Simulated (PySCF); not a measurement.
What different calculations give for the cation HI2Si⁺ (SMILES I[SiH+]I, charge +1, singlet)

**Molecular properties.** Highest occupied level: -14.36 eV (CAM-B3LYP/def2-TZVPD, PySCF) [1]. Highest occupied level: -12.04 eV (PBE/def2-TZVPD, PySCF) [1]. Mean static polarisability: 87.8 bohr³ (CAM-B3LYP/def2-TZVPD, PySCF) [1]. Mean static polarisability: 91.6 bohr³ (PBE/def2-TZVPD, PySCF) [1]. Orbital gap: 6.90 eV (CAM-B3LYP/def2-TZVPD, PySCF) [1]. Orbital gap: 2.87 eV (PBE/def2-TZVPD, PySCF) [1].

[1] gas phase, geometry B3LYP-D3(BJ)/def2-SVP.

Each value carries the errors of the level beside it; levels differ from row to row.
